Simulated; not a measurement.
AgF2 in space group Cmce (No. 64; Ag on 4a, F on 8e) at seven volumes, r²SCAN+D4 in a plane-wave PAW code, shape and atoms relaxed at each. One row is withheld.

```
V (Å³/atom)  P (GPa)
-----------  -------
12.602          6.98
13.017          4.05
13.433          1.76
13.848          0.00
14.264             ?
14.679         -2.25
15.095         -2.90
```

### Question
Fit the shown pressures and predict the withheld one.

### Answer
Third-order Birch–Murnaghan: P = (3/2)B₀(x^(7/2) − x^(5/2))[1 + (3/4)(B′ − 4)(x − 1)] with x = (V₀/V)^(2/3). Least squares on the six rows gives V₀ = 13.853 Å³/atom, B₀ = 49.89 GPa, B′ = 8.62. At V = 14.264, x = 0.9807 and P = -1.28 GPa. The run itself gave -1.30 GPa.

The workflow started from a Materials Project entry (that database holds measured and hypothetical structures alike); the Crystallography Open Database copy checked does not list it. COD files the formula under space group No. 14, 61. Whether it is the stable phase at ambient conditions was not checked. Symmetry was held in the r²SCAN+D4 relaxation; whether a distortion lowers the energy is not shown. The run is not spin-polarised, although Ag(II) is d⁹ and real AgF2 is an antiferromagnet; the pressures and the fitted V₀, B₀ and B′ are those of the non-magnetic state.

Potentials: the later of the program's two PAW sets.
